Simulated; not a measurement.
## GaCo: computed property card

GaCo:
```yaml
crystal:
  lattice:
    - [2.83996, 0.00000, 0.00000]
    - [0.00000, 2.83996, 0.00000]
    - [0.00000, 0.00000, 2.83996]
  atoms:
    - { symbol: Co, position: [0.00000, 0.00000, 0.00000] }
    - { symbol: Ga, position: [0.50000, 0.50000, 0.50000] }
```

Space group Pm-3m (No. 221), CsCl type; conventional cell a = 2.8400 Å, b = 2.8400 Å, c = 2.8400 Å, α = 90.00°, β = 90.00°, γ = 90.00°.

Method: plane-wave PAW PBEsol. Geometry: relaxed at this level of theory. Other levels are named where they apply.

### Cell and energy

| Property | Result |
|---|---|
| Volume per atom | 11.45 Å³ |
| Density | 9.33 g/cm³ |
| Formation energy from the elements (no fitted shifts) | -0.33 eV/atom |

### Electronic structure

| Property | Result |
|---|---|
| Electronic character | metallic (no gap) |
| Density of states at the Fermi level | 0.47 states/eV per atom (mean over ±0.08 eV) |
| Gap with spin–orbit coupling | none (metallic) |

### Magnetism

| Property | Value |
|---|---|
| Magnetic order | non-magnetic (starting moments vanished) |

### Mechanics

| Quantity | Value |
|---|---|
| Bulk modulus (Birch–Murnaghan fit) | 200 GPa |
| Pressure derivative B′ | 4.7 |
| Elastic constants (relaxed ions, GPa) | C11 = 248, C12 = 177, C44 = 123 |
| Mechanical stability | stable (all eigenvalues of C positive) |
| Hill bulk and shear moduli | 201 and 74.7 GPa |
| Young's modulus | 199 GPa |
| Poisson's ratio | 0.33 |
| Debye temperature from the elastic constants | 419 K |

### Phonons

| Item | Value |
|---|---|
| Highest zone-centre frequency | 244 cm⁻¹ |
| Zone-centre stability | no imaginary mode at Γ |

The cell was relaxed with PBEsol under the symmetry of its start. The workflow began spin-polarised and lost its moments. As this level gives no gap, shear constants depend on the k-mesh and smearing (Fermi–Dirac, 0.1 eV here). As this level gives no gap, phonon frequencies hold no LO–TO term and depend on the k-mesh and smearing (Fermi–Dirac, 0.1 eV here). The references are the lowest solids computed at this level, not always the standard phases. Scalar-relativistic: spin–orbit coupling is off unless named, which matters more the heavier the elements.

Potentials: the later of the program's two PAW sets.
